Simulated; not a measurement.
**HfO2: computed property card**

HfO$_{2}$:
```xyz
24
Lattice="5.0464 0.0000 0.0000 0.0000 9.9827 0.0000 0.0000 0.0000 5.2187" Properties=species:S:1:pos:R:3 pbc="T T T"
Hf     3.8061     1.1510     2.4231
Hf     1.2403     8.8317     2.7956
Hf     3.7635     8.8317     5.0324
Hf     1.2829     1.1510     0.1863
Hf     1.2829     3.8404     2.7956
Hf     3.7635     6.1424     2.4231
Hf     1.2403     6.1424     0.1863
Hf     3.8061     3.8404     5.0324
O      5.0336     4.7595     1.3652
O      0.0128     5.2232     3.8535
O      2.5360     5.2232     3.9745
O      2.5104     4.7595     1.2442
O      2.5104     0.2318     3.8535
O      2.5360     9.7509     1.3652
O      0.0128     9.7509     1.2442
O      5.0336     0.2318     3.9745
O      3.1681     2.8985     3.2613
O      1.8783     7.0843     1.9574
O      4.4015     7.0843     0.6520
O      0.6449     2.8985     4.5667
O      0.6449     2.0929     1.9574
O      4.4015     7.8898     3.2613
O      1.8783     7.8898     4.5667
O      3.1681     2.0929     0.6520
```

Space group Pbca (No. 61); conventional cell a = 5.0464 Å, b = 9.9827 Å, c = 5.2187 Å, α = β = γ = 90.00°.

Method: plane-wave PAW PBEsol. The cell and atoms are relaxed at this level. Other levels are named where they apply.

**Cell and energy**

| Quantity | Value |
|---|---|
| Volume per atom | 10.95 Å³ |
| Density | 10.64 g/cm³ |
| Formation energy from the elements (no fitted shifts) | -3.50 eV/atom |

**Electronic structure**

| Property | Result |
|---|---|
| Band gap | 4.23 eV (indirect) |
| Valence-band maximum | at Γ |
| Conduction-band minimum | off the standard path, at k = (0.354, 0.000, 0.198) in fractions of the reciprocal vectors |
| Smallest direct gap on the standard path | 4.38 eV |
| Electron effective mass | 0.94, 0.94, 2.2 mₑ (principal values) |
| Hole effective mass | 1.4 along x, 1.8 along z (mₑ) |
| HSE06 gap on the PBEsol cell | 6.00 eV |

**Mechanics**

| Property | Result |
|---|---|
| Bulk modulus (Birch–Murnaghan fit) | 2260 kbar |
| Pressure derivative B′ | 3.1 |
| Elastic constants (relaxed ions, GPa) | C11 = 387, C22 = 373, C33 = 450, C12 = 134, C13 = 140, C23 = 172, C44 = 135, C55 = 104, C66 = 99.6 |
| Mechanical stability | stable (all eigenvalues of C positive) |
| Hill bulk and shear moduli | 233 and 117 GPa |
| Young's modulus | 301 GPa |
| Poisson's ratio | 0.28 |
| Debye temperature from the elastic constants | 496 K |

**Dielectric response**

| Property | Result |
|---|---|
| Electronic dielectric constant ε∞ (DFPT) | 5.03 (xx), 5.29 (yy), 5.17 (zz) |
| Born charges (a third of the trace) | Hf +5.24, O -2.65 to -2.59 e |

The first step of the workflow began from a Materials Project structure, measured or hypothetical; the Crystallography Open Database files this formula in space group No. 61, but the cells were not matched. It is not the phase usual at ambient conditions (space group No. 14, 29). The PBEsol relaxation kept the symmetry of its start; its stability against distortions is not shown here. No spin polarisation was allowed. The references are the lowest solids computed at this level, not always the standard phases (solids in place of the gases). Scalar-relativistic: spin–orbit coupling is off unless named, which matters more the heavier the elements.

Potentials: the earlier of the program's two PAW sets. The files were generated under PBE; for other functionals the program regenerates the frozen cores, and for LDA and PBEsol the local potential too.
